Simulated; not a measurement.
**Sb₂Au: stiffness from a series of strains**

```
CELL_PARAMETERS angstrom
0.00000 3.32800 3.32800
3.32800 0.00000 3.32800
3.32800 3.32800 0.00000
ATOMIC_POSITIONS crystal
Sb 0.25000 0.25000 0.25000
Sb 0.75000 0.75000 0.75000
Au 0.00000 0.00000 0.00000
```

Atom numbers follow the list: Sb1, Sb2, Au3.

The conventional cell has a = 6.656 Å, b = 6.656 Å, c = 6.656 Å, α = 90.00°, β = 90.00°, γ = 90.00°. Sb (atom 1) has 4 Au at 2.88 Å as nearest neighbours. Au (atom 3) is surrounded by 8 Sb at 2.88 Å.

The cell is COD entry 9009002, as deposited and not checked against the literature; nothing was relaxed.

No spin–orbit coupling, which matters for the heavy atoms here.

The calculation used an electronic-structure code, DFT, LDA, all-electron LAPW, scalar-relativistic.

Numerical set-up: a Γ-centred 9×9×9 k mesh, Fermi–Dirac smearing of 0.08 eV, basis error target 1 meV/atom, no spin polarisation.

The strain is applied along the Cartesian axes of the cell as listed (the other components stay zero). Fractional coordinates are held (clamped ions).

σ is the change of stress from the unstrained cell, whose pressure is 2.95 GPa (positive in compression); in σ tension is positive, so slopes are stress–strain coefficients at that pressure. In a metal the k mesh adds noise.

Only quantities that a quadratic follows smoothly over the whole series are listed; rougher ones are left out.

```csv
εzz,σzz (GPa),σxx (GPa)
-0.0200,-2.50,-2.03
0.0000,0.00,0.00
0.0100,1.21,0.90
0.0200,2.35,1.75
```

Fit the series and read off the stiffness at zero strain.

Least-squares fits y = p0 + p1 x + p2 x² to the rows give σzz (GPa): p1 = 121, p2 = -200; σxx (GPa): p1 = 94.4, p2 = -340. So C11 = 121 GPa and C12 = 94 GPa, which gives B = (C11 + 2 C12)/3 = 103 GPa.

One run, at εzz = -0.0100, is withheld. Predict its row.

The fits give -1.23, -0.98; the run gave -1.23, -0.98.

Cost: 5 timed runs behind this (inputs of 3 atoms) took 62 to 94 s of wall time each (median 66 s), on one thread of Arm Neoverse V2. Launch command: `dft run input.yaml --threads 1 --pin off --max-ram 4096MiB --backend cpu --events-out ev --progress --plain --runs-dir out`. The hosts were shared, so the times are rough. The program was a development build.
